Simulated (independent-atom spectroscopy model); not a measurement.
**X-ray fluorescence of Na₅Ho₄Si₄O₁₆F**

Material: Na₅Ho₄Si₄O₁₆F, density 5.437 g/cm³ (from a DFT-relaxed cell). Calculated with the Sherman equation for a thick sample under monochromatic light: primary fluorescence only, ideal detector. Only a fixed set of main lines is modelled (Kα, Kβ; from Sc Lℓ, Lη, Lα, Lβ1-4,6,15, Lγ1-3; from Gd Mα and Mβ, which are rough), and Siegbahn partners within 80 eV are merged at their weighted mean. Lines under 1 keV or 0.3 % are left out.

Input settings:

```yaml
task: "xrf"
elements: ["Na", "Ho", "Si", "O", "F"]
counts: [5, 4, 4, 16, 1]
density: 5.437   # g/cm^3
photon_energy: 40.0   # keV
incidence_angle: 45   # deg
take_off_angle: 45   # deg
```

Conditions: 40 keV photons, incidence 45°, take-off 45° from the surface.

```
energy (keV)  assignment  relative intensity  depth (μm)
       1.348    Ho Mα1,2                 1.0        0.72
       5.943       Ho Lℓ                 3.1         7.0
       6.716    Ho Lα1,2               100.0         9.5
       6.790       Ho Lη                 1.8         9.7
       7.471      Ho Lβ4                29.7          12
       7.526      Ho Lβ1                88.9          13
       7.635      Ho Lβ6                 1.4          13
       7.653      Ho Lβ3                43.4          13
       7.910   Ho Lβ2,15                25.5          14
       8.757      Ho Lγ1                 9.8         7.9
       9.072    Ho Lγ2,3                 9.0         6.5
```

The depth is the 1/e sampling depth of each line in this geometry.

No peak is listed for Na, Si, O, F: its lines are not excited, lie outside the range or fall under the cut.
